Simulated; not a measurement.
BN (wurtzite, P6_3mc) under volume change, plane-wave PAW PBEsol, shape and atoms relaxed at each volume.

```
V (Å³/atom)  E − E(relaxed) (meV/atom)  P (GPa)  gap on the k-mesh (eV)
-----------  -------------------------  -------  ----------------------
5.344                             66.0    43.09                    4.73
5.521                             27.9    26.65                    4.81
5.697                              6.6    12.38                    4.89
5.873                              0.0    -0.01                    4.96
6.049                              6.1   -10.78                    5.02
6.225                             23.2   -20.14                    5.08
6.402                             49.9   -28.28                    5.13
```

Problem. What does a third-order Birch–Murnaghan fit give for V₀, B₀ and B′?

Solution. V₀ = 5.87 Å³/atom, B₀ = 385 GPa, B′ = 3.7.

Problem. How does the gap respond to pressure near equilibrium?

Solution. dE_g/d ln V ≈ 2.2 eV, so dE_g/dP = −(dE_g/d ln V)/B₀ ≈ -5.7 meV/GPa (for the gap sampled on this mesh).

The cell was relaxed with PBEsol under the symmetry of its start.

Potentials: the earlier of the program's two PAW sets. The files were generated under PBE; for other functionals the program regenerates the frozen cores, and for LDA and PBEsol the local potential too.
